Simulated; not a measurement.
BaTiO$_{3}$ in space group Amm2 (No. 38; Ba on 2a, Ti on 2b, O on 4e, O on 2a) at seven volumes, PBEsol (plane waves, PAW), shape and atoms relaxed at each. At the smallest volume the cell relaxed to the cubic Pm-3m structure. One row is withheld.

| V (Å³/atom) | P (GPa) |
|---|---|
| 11.549 | 17.34 |
| 11.930 | ? |
| 12.311 | 4.18 |
| 12.691 | 0.00 |
| 13.072 | -3.16 |
| 13.453 | -5.47 |
| 13.834 | -7.10 |

Problem. Fit the shown pressures and predict the withheld one.

Solution. P = (3/2)B₀(x^(7/2) − x^(5/2))[1 + (3/4)(B′ − 4)(x − 1)] with x = (V₀/V)^(2/3). Least squares on the six rows gives V₀ = 12.688 Å³/atom, B₀ = 123 GPa, B′ = 8.97. At V = 11.930, x = 1.0419 and P = 9.91 GPa. The run itself gave 9.65 GPa. The fit spans both the polar and the cubic structure, so its B₀ and B′ are not those of a single phase.

Amm2 is a known phase of BaTiO$_{3}$ below room temperature, with the rhombohedral phase stable at lower temperatures still. The runs are static, without thermal motion. Symmetry was held in the PBEsol relaxation; whether a distortion lowers the energy is not shown. No spin polarisation was allowed. Spin–orbit coupling is left out wherever it is not named.

Potentials: the earlier of the program's two PAW sets. The files were generated under PBE; for other functionals the program regenerates the frozen cores, and for LDA and PBEsol the local potential too.
